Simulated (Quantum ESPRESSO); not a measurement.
```yaml
crystal:
  lattice:
    - [5.06052, 0.00000, 0.00000]
    - [-2.53026, 4.38254, 0.00000]
    - [0.00000, 0.00000, 5.54135]
  atoms:
    - { symbol: Si, position: [0.00000, 0.50000, 0.33333] }
    - { symbol: Si, position: [0.50000, 0.00000, 0.00000] }
    - { symbol: Si, position: [0.50000, 0.50000, 0.66667] }
    - { symbol: O, position: [0.58279, 0.79140, 0.83333] }
    - { symbol: O, position: [0.79140, 0.58279, 0.50000] }
    - { symbol: O, position: [0.20860, 0.79139, 0.16667] }
    - { symbol: O, position: [0.41721, 0.20860, 0.83333] }
    - { symbol: O, position: [0.20860, 0.41721, 0.50000] }
    - { symbol: O, position: [0.79140, 0.20861, 0.16667] }
```
The cell comes from the Materials Project (a computed structure). It is SiO2 in P6₄22; whether this form has been observed was not checked. Stability against distortions was not tested. Forces on the atoms reach 0.14 eV/Å at this level.

A lattice sum over point charges, one formal value an element (Si +4, O -2), with no Sternheimer factor, costs far less than a self-consistent run. Taken along the main axis of each site's self-consistent tensor, it gives:

```tsv
site	V along that axis, point charges (a.u.)
Si (atoms 1, 2, 3)	-0.034
O (atoms 4, 5, 6, 7, 8, 9)	0.450
```

### Question
How do the values of the PAW reconstruction of the field gradient on a scalar-relativistic PBE ground state (a modified build of Quantum ESPRESSO, JTH datasets) compare?

### Answer
```csv
site,"Vzz, PAW (a.u.)",PAW over point charges
Si,0.090,-2.6
O,0.969,2.2
```
Along that axis the sign differs on Si.  Cores are frozen. Against all-electron runs on small test molecules, this scheme's |Vzz| missed by −6 % on Si, −2 to +6 % on O.
